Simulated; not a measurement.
SrF2 (fluorite, space group No. 225) at seven volumes, plane-wave PAW PBEsol, scaled uniformly. One row is withheld.

```tsv
V (Å³/atom)	P (GPa)	gap on the k-mesh (eV)
14.478	?	?
14.956	5.20	7.24
15.433	2.37	7.07
15.910	-0.01	6.90
16.388	-2.02	6.74
16.865	-3.72	6.59
17.342	-5.14	6.45
```

Problem. Fit the shown pressures and predict the withheld one.

Solution. P = (3/2)B₀(x^(7/2) − x^(5/2))[1 + (3/4)(B′ − 4)(x − 1)] with x = (V₀/V)^(2/3). Least squares on the six rows gives V₀ = 15.908 Å³/atom, B₀ = 72.9 GPa, B′ = 4.70. At V = 14.478, x = 1.0648 and P = 8.57 GPa. The run itself gave 8.55 GPa.

Problem. Do the same for the gap.

Solution. A parabola in y = ln(V/V₀) gives E_g = 6.90 + (-5.4)y + (2)y² eV; at y = -0.0942 that is 7.43 eV. The run gave 7.43 eV.

Space group Fm-3m (fluorite). The PBEsol relaxation kept the symmetry of its start; phonons on a q-mesh show no instability. Spin–orbit coupling is left out wherever it is not named.

Potentials: the later of the program's two PAW sets.
